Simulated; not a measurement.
Input:

Input:
```yaml
crystal:
  lattice:
    - [5.9287031415, 0.0, 0.0]
    - [0.0, 3.5626511639, 0.0]
    - [0.0, 0.0, 6.9733451234]
  atoms:
    - { symbol: Ca, position: [0.2490716008, 0.25, 0.8887909054] }
    - { symbol: Ca, position: [0.7509283992, 0.75, 0.1112090946] }
    - { symbol: Ca, position: [0.2509283992, 0.75, 0.3887909054] }
    - { symbol: Ca, position: [0.7490716008, 0.25, 0.6112090946] }
    - { symbol: F, position: [0.4787786704, 0.25, 0.1646497099] }
    - { symbol: F, position: [0.5212213296, 0.75, 0.8353502901] }
    - { symbol: F, position: [0.0212213296, 0.75, 0.6646497099] }
    - { symbol: F, position: [0.9787786704, 0.25, 0.3353502901] }
    - { symbol: F, position: [0.6426967142, 0.75, 0.4261430226] }
    - { symbol: F, position: [0.3573032858, 0.25, 0.5738569774] }
    - { symbol: F, position: [0.8573032858, 0.25, 0.9261430226] }
    - { symbol: F, position: [0.1426967142, 0.75, 0.0738569774] }
kpoints:
  mp_grid: { grid: [5, 8, 4] }
hamiltonian:
  xc: r2scan
  pseudopotentials: { paw: { folder: ./paw }, kind: paw }
scf:
  occupations: { method: gaussian, width: 0.01 }
relax:
  f_tol: 0.002
  max_steps: 60
  cell: { stress_tol: 0.015 }
output: { eigenvalues: true }
```

Output (shortened):

```
Pseudopotential: Ca, paw, valence charge 10
Pseudopotential: F, paw, valence charge 7
Functional definition: r2SCAN
Crystal: 12 atoms, lattice volume = 147.290 Å³
Basis set: ecut = 500 eV, 3761 PW (Γ), exchange–correlation on 180×108×216 points (64 copies of the dense FFT grid, shifted against one another)
Bands: 60, of which v1, the nominal top of the filled ones, is band 48 counted from 1 (47 counted from 0)
Symmetry: 8 space group operations
Space group: Pnma (ITA 62), of the structure as read, at distance tolerance 5.3e-5 Å
k-points: 45 of 160
SCF iter   1: F=—  HF=-13801.230029 eV  |F-HF|=—  |Δ(HF+E_count)|=         —  Δρ=1.46e-1  dr2=3.03e1  dr2_τ=5.19e-1  ethr=3.10e-3  ⟨swp⟩=9.7  Hψ=14086  notcnv=0  defer=8
preconditioner: auto → Resta (q_TF=auto, 2.540 Å⁻¹)
SCF iter   2: F=—  HF=-13792.836939 eV  |F-HF|=—  |Δ(HF+E_count)|=    8.39e0  Δρ=4.86e-2  dr2=3.14e0  dr2_τ=4.38e-1  ethr=3.10e-3  ⟨swp⟩=4.8  Hψ=6147  notcnv=0  defer=315
SCF iter   3: F=—  HF=-13792.209231 eV  |F-HF|=—  |Δ(HF+E_count)|=   6.28e-1  Δρ=2.04e-2  dr2=8.53e-1  dr2_τ=3.38e-2  ethr=3.10e-3  ⟨swp⟩=4.2  Hψ=4982  notcnv=0  defer=315
SCF iter   4: F=—  HF=-13792.062130 eV  |F-HF|=—  |Δ(HF+E_count)|=   1.47e-1  Δρ=5.98e-3  dr2=4.30e-2  dr2_τ=3.47e-3  ethr=8.89e-4  ⟨swp⟩=5.2  Hψ=5467  notcnv=0  defer=315
SCF iter   5: F=—  HF=-13792.068839 eV  |F-HF|=—  |Δ(HF+E_count)|=   6.71e-3  Δρ=2.90e-3  dr2=6.97e-3  dr2_τ=7.07e-4  ethr=4.48e-5  ⟨swp⟩=5.3  Hψ=5673  notcnv=0  defer=315
SCF iter   6: F=—  HF=-13792.067636 eV  |F-HF|=—  |Δ(HF+E_count)|=   1.20e-3  Δρ=6.94e-4  dr2=4.28e-4  dr2_τ=6.60e-5  ethr=7.26e-6  ⟨swp⟩=2.9  Hψ=4786  notcnv=0  defer=315
SCF iter   7: F=—  HF=-13792.067839 eV  |F-HF|=—  |Δ(HF+E_count)|=   2.03e-4  Δρ=1.17e-4  dr2=1.47e-5  dr2_τ=2.30e-6  ethr=4.46e-7  ⟨swp⟩=2.1  Hψ=4773  notcnv=0  defer=315
SCF iter   8: F=—  HF=-13792.067852 eV  |F-HF|=—  |Δ(HF+E_count)|=   1.33e-5  Δρ=2.46e-5  dr2=7.39e-7  dr2_τ=4.66e-8  ethr=1.53e-8  ⟨swp⟩=2.4  Hψ=4502  notcnv=0  defer=315
SCF iter   9: F=-13792.067852 eV  HF=-13792.067852 eV  |F-HF|=4.38e-10  |Δ(HF+E_count)|=   1.85e-9  Δρ=3.01e-6  dr2=1.43e-8  dr2_τ=1.31e-9  ethr=1.04e-10  ⟨swp⟩=15.6  Hψ=14845  notcnv=0
SCF 1 converged in 9 iterations: F = -13792.067852 eV  dr2 = 1.43e-8
relax step   1: F+E_penalty+E_count = -13792.06785230 eV  Δ(F+E_penalty+E_count) = +0.000e0 eV  max|allowed force component| = 2.736e-3 eV/Å  Δτ_max = 0.0000 Å  P = +0.013 GPa  Ω = 147.290 Å³  (9 SCF iters, dr2 threshold 1.00e-7 eV, accepted)
Crystal: 12 atoms, lattice volume = 147.316 Å³
iter 1 solved again at ethr=2.00e-9 eV; its pass at ethr=3.10e-3 eV (dr2=1.92e-6 eV) is discarded
SCF iter   1: F=—  HF=-13792.067823 eV  |F-HF|=—  |Δ(HF+E_count)|=         —  Δρ=4.68e-5  dr2=1.91e-6  dr2_τ=3.98e-5  ethr=2.00e-9  ⟨swp⟩=3.3  Hψ=11204  notcnv=0
preconditioner: auto → Resta (q_TF=auto, 2.540 Å⁻¹)
SCF iter   2: F=—  HF=-13792.067834 eV  |F-HF|=—  |Δ(HF+E_count)|=   1.12e-5  Δρ=2.03e-5  dr2=4.33e-7  dr2_τ=6.19e-8  ethr=1.99e-9  ⟨swp⟩=2.0  Hψ=4860  notcnv=0
SCF iter   3: F=—  HF=-13792.067834 eV  |F-HF|=—  |Δ(HF+E_count)|=   7.35e-8  Δρ=6.99e-6  dr2=4.96e-8  dr2_τ=8.12e-9  ethr=4.51e-10  ⟨swp⟩=2.7  Hψ=4649  notcnv=0
SCF iter   4: F=—  HF=-13792.067834 eV  |F-HF|=—  |Δ(HF+E_count)|=   8.00e-9  Δρ=2.25e-6  dr2=4.59e-9  dr2_τ=8.77e-10  ethr=5.17e-11  ⟨swp⟩=2.2  Hψ=3912  notcnv=0
SCF iter   5: F=-13792.067834 eV  HF=-13792.067834 eV  |F-HF|=3.82e-11  |Δ(HF+E_count)|=   2.15e-9  Δρ=6.23e-7  dr2=3.63e-10  dr2_τ=8.49e-11  ethr=1.19e-12  ⟨swp⟩=5.4  Hψ=9474  notcnv=0
SCF 2 converged in 5 iterations: F = -13792.067834 eV  dr2 = 3.63e-10
relax step   2: F+E_penalty+E_count = -13792.06783389 eV  Δ(F+E_penalty+E_count) = +1.841e-5 eV  max|allowed force component| = 2.023e-3 eV/Å  Δτ_max = 0.0004 Å  P = +0.001 GPa  Ω = 147.316 Å³  energy of the carried Pulay correction = -2.404e-5 eV  (5 SCF …
Crystal: 12 atoms, lattice volume = 147.335 Å³
iter 1 solved again at ethr=1.46e-8 eV; its pass at ethr=3.10e-3 eV (dr2=1.41e-5 eV) is discarded
SCF iter   1: F=—  HF=-13792.067787 eV  |F-HF|=—  |Δ(HF+E_count)|=         —  Δρ=9.75e-5  dr2=1.44e-5  dr2_τ=1.19e-4  ethr=1.46e-8  ⟨swp⟩=3.1  Hψ=10389  notcnv=0
preconditioner: auto → Resta (q_TF=auto, 2.540 Å⁻¹)
SCF iter   2: F=—  HF=-13792.067823 eV  |F-HF|=—  |Δ(HF+E_count)|=   3.59e-5  Δρ=4.43e-5  dr2=3.47e-6  dr2_τ=3.12e-7  ethr=1.46e-8  ⟨swp⟩=2.0  Hψ=4859  notcnv=0
SCF iter   3: F=—  HF=-13792.067821 eV  |F-HF|=—  |Δ(HF+E_count)|=   2.24e-6  Δρ=1.63e-5  dr2=2.51e-7  dr2_τ=4.10e-8  ethr=3.61e-9  ⟨swp⟩=2.1  Hψ=4037  notcnv=0
SCF iter   4: F=—  HF=-13792.067821 eV  |F-HF|=—  |Δ(HF+E_count)|=   2.70e-8  Δρ=5.77e-6  dr2=3.21e-8  dr2_τ=5.98e-9  ethr=2.62e-10  ⟨swp⟩=2.0  Hψ=4500  notcnv=0
SCF iter   5: F=—  HF=-13792.067821 eV  |F-HF|=—  |Δ(HF+E_count)|=   9.13e-9  Δρ=1.08e-6  dr2=1.68e-9  dr2_τ=2.61e-10  ethr=3.35e-11  ⟨swp⟩=3.0  Hψ=4860  notcnv=0
SCF iter   6: F=-13792.067821 eV  HF=-13792.067821 eV  |F-HF|=9.46e-11  |Δ(HF+E_count)|=  5.44e-10  Δρ=4.44e-7  dr2=1.49e-10  dr2_τ=2.64e-11  ethr=1.00e-12  ⟨swp⟩=6.3  Hψ=10247  notcnv=0
SCF 3 converged in 6 iterations: F = -13792.067821 eV  dr2 = 1.49e-10
relax step   3: F+E_penalty+E_count = -13792.06782077 eV  Δ(F+E_penalty+E_count) = +1.312e-5 eV  max|allowed force component| = 6.327e-4 eV/Å  Δτ_max = 0.0006 Å  P = -0.005 GPa  Ω = 147.335 Å³  energy of the carried Pulay correction = -4.242e-5 eV  (6 SCF …
Crystal: 12 atoms, lattice volume = 147.335 Å³
iter 1 solved again at ethr=1.42e-7 eV; its pass at ethr=3.10e-3 eV (dr2=1.36e-4 eV) is discarded
SCF iter   1: F=—  HF=-13792.067879 eV  |F-HF|=—  |Δ(HF+E_count)|=         —  Δρ=8.66e-6  dr2=2.95e-9  dr2_τ=3.96e-9  ethr=1.42e-7  ⟨swp⟩=4.6  Hψ=21597  notcnv=0
preconditioner: auto → Resta (q_TF=auto, 2.540 Å⁻¹)
SCF iter   2: F=—  HF=-13792.067879 eV  |F-HF|=—  |Δ(HF+E_count)|=   7.44e-7  Δρ=4.37e-6  dr2=8.55e-10  dr2_τ=1.85e-8  ethr=3.08e-12  ⟨swp⟩=3.1  Hψ=6940  notcnv=0
SCF iter   3: F=—  HF=-13792.067879 eV  |F-HF|=—  |Δ(HF+E_count)|=   6.13e-8  Δρ=8.64e-7  dr2=1.46e-10  dr2_τ=5.59e-10  ethr=1.00e-12  ⟨swp⟩=2.0  Hψ=4680  notcnv=0
SCF iter   4: F=-13792.067879 eV  HF=-13792.067879 eV  |F-HF|=7.28e-12  |Δ(HF+E_count)|=   1.81e-9  Δρ=1.00e-7  dr2=5.03e-12  dr2_τ=5.47e-12  ethr=1.00e-12  ⟨swp⟩=6.0  Hψ=12053  notcnv=0
SCF 4 converged in 4 iterations: F = -13792.067879 eV  dr2 = 5.03e-12
relax step   4: F+E_penalty+E_count = -13792.06787940 eV  Δ(F+E_penalty+E_count) = -5.864e-5 eV  max|allowed force component| = 6.280e-4 eV/Å  Δτ_max = 0.0000 Å  P = -0.005 GPa  Ω = 147.335 Å³  stress off target by 8.89e-3 GPa  SCF on the basis re-selected at …
basis re-selected at this cell: Δ(F+E_penalty+E_count) = -5.864e-5 eV, ΔP =  0.000 GPa vs the last step
the relaxation is at rest under the 8 symmetry operations that the run kept from its start: a minimum is not shown …
SCF converged after 4 iterations
Stability not checked: this state was not tested for a lower state beside it, because too few of the mixer's solves of this state at the end of the SCF gave a …
Free energy (F): -13792.067879 eV
Harris-Foulkes:  -13792.067879 eV  (|F-HF|=7.28e-12)
Internal energy: -13792.067879 eV  (E = F + TS)
E sigma→0 (E₀):  -13792.067879 eV
Fermi energy:    8.230524 eV
--- Per-component energies (eV) ---
  E_band       = -732.485925
  E_kinetic    = 2620.223646
  E_local      = -6523.664686  (includes V_loc(G=0)·N_el)
  E_nonlocal   = 1051.438173
  E_hartree    = 2265.378972
  E_xc         = -1127.778881
  E_vxc        = -1627.581631  (∫ρ·V_xc dr)
  E_paw        = -5146.392263  (= ΣΔE_a)
  E_vpaw       = -893.132743  (= ΣTr[D̂ρ^β])
  E_aug_tail   = 0.002372  (compensation charges beyond the density's cutoff)
  E_vtau       = 109.470887  (kinetic-family band-sum trace: ∫τ·v_τ [+ j·A + Jᵃ·Aᵃ] dr)
  E_ewald      = -6930.141416
  E_core_change = -1.133796  (= ΣΔE_core)
  E_smearing   =  0.000000  (= −TS)
  E_closure    =  0.000000  (closes the sum)
  Σ components = -13792.067879   (vs F -13792.067879, Δ=0.00e0)
  [band-id]    e_kinetic+e_local+e_nonlocal+2·e_hartree+e_vxc+e_vpaw+e_augmentation_tail+e_vtau = -732.486039   (vs E_band -732.485925, Δ=-1.13e-4)
--- Forces (eV/Å), atoms counted from 1 ---
  atom   1  Ca     0.00012036     0.00000000     0.00052519
  atom   2  Ca    -0.00012036     0.00000000    -0.00052519
  atom   3  Ca    -0.00012036     0.00000000     0.00052519
  atom   4  Ca     0.00012036     0.00000000    -0.00052519
  atom   5  F      0.00027046     0.00000000    -0.00016405
  atom   6  F     -0.00027046     0.00000000     0.00016405
  atom   7  F     -0.00027046     0.00000000    -0.00016405
  atom   8  F      0.00027046     0.00000000     0.00016405
  atom   9  F     -0.00034091     0.00000000    -0.00062801
  atom  10  F      0.00034091     0.00000000     0.00062801
  atom  11  F      0.00034091     0.00000000    -0.00062801
  atom  12  F     -0.00034091     0.00000000     0.00062801
  max |Σ_I F_I| component: 2.71e-19 eV/Å
--- Stress (GPa, compression-positive) ---
       -0.008895       0.000000       0.000000
        0.000000      -0.005433       0.000000
        0.000000       0.000000       0.000211
  P = ⅓ Tr σ = -0.0047 GPa (-0.047 kbar)
--- Band table (eV; the first three rows and the last of 45) ---
  k-point 0: bands = ["-33.4411", "-33.3977", "-33.3942", "-33.3906", "-17.7396", "-17.4092", "-17.4029", "-16.9966", "-16.9620", "-16.7600", "-16.5919", "-16.5436", "-13.5535", "-13.5423", "-13.5154", "-13.4751", "-13.4618", "-13.4605", "-13.4563", …
  k-point 1: bands = ["-33.4363", "-33.4087", "-33.3896", "-33.3891", "-17.7000", "-17.4637", "-17.3500", "-17.0631", "-16.9379", "-16.7894", "-16.5757", "-16.5414", "-13.5342", "-13.5074", "-13.4888", "-13.4769", "-13.4689", "-13.4593", "-13.4533", …
  k-point 2: bands = ["-33.4238", "-33.4238", "-33.3880", "-33.3880", "-17.5922", "-17.5922", "-17.2077", "-17.2077", "-16.8708", "-16.8708", "-16.5477", "-16.5477", "-13.5132", "-13.5132", "-13.4869", "-13.4869", "-13.4546", "-13.4546", "-13.3840", …
  k-point 44: bands = ["-33.3866", "-33.3866", "-33.3800", "-33.3800", "-17.4950", "-17.4950", "-17.4436", "-17.4436", "-16.7173", "-16.7173", "-16.6863", "-16.6863", "-13.6073", "-13.6073", "-13.5878", "-13.5878", "-13.4812", "-13.4812", "-13.4632", …
--- Relaxed structure (3 steps of the walk, 3 accepted, 1 SCFs on fresh bases) ---
  F+E_penalty+E_count = -13792.06787940 eV   max|allowed force component| = 6.280e-4 eV/Å   (the final SCF, on the basis selected at the relaxed cell)
  cell:  # Å, volume = 147.3354 Å³
    - [5.928666078226209, 0.0, 0.0]
    - [0.0, 3.563588340283992, 0.0]
    - [0.0, 0.0, 6.973688437868802]
  atoms:
    - { symbol: Ca, position: [0.24916374387300597, 0.25, 0.8888804634893059] }
    - { symbol: Ca, position: [0.7508362561269939, 0.7499999999999999, 0.11111953651069414] }
    - { symbol: Ca, position: [0.250836256126994, 0.7499999999999999, 0.38888046348930577] }
    - { symbol: Ca, position: [0.7491637438730061, 0.25, 0.611119536510694] }
    - { symbol: F, position: [0.47888078984158816, 0.25, 0.16457568755341145] }
    - { symbol: F, position: [0.5211192101584119, 0.7499999999999999, 0.8354243124465884] }
    - { symbol: F, position: [0.02111921015841194, 0.7499999999999999, 0.6645756875534116] }
    - { symbol: F, position: [0.9788807898415881, 0.25, 0.3354243124465886] }
    - { symbol: F, position: [0.6426886538905838, 0.7499999999999999, 0.42612017813975317] }
    - { symbol: F, position: [0.3573113461094162, 0.25, 0.5738798218602469] }
    - { symbol: F, position: [0.8573113461094165, 0.25, 0.9261201781397532] }
    - { symbol: F, position: [0.14268865389058374, 0.7499999999999999, 0.0738798218602468] }
```

Cost: around 90 core-seconds (rough) on shared cores.

The first step of the workflow began from a Materials Project structure, measured or hypothetical; the Crystallography Open Database copy checked does not list it. It is not the phase usual at ambient conditions (space group No. 225). Symmetry was held in the r²SCAN relaxation; its stability against distortions is not shown here.

Potentials: the earlier of the program's two PAW sets. The files were generated under PBE; for other functionals the program regenerates the frozen cores, and for LDA and PBEsol the local potential too.

The program is a plane-wave DFT code.
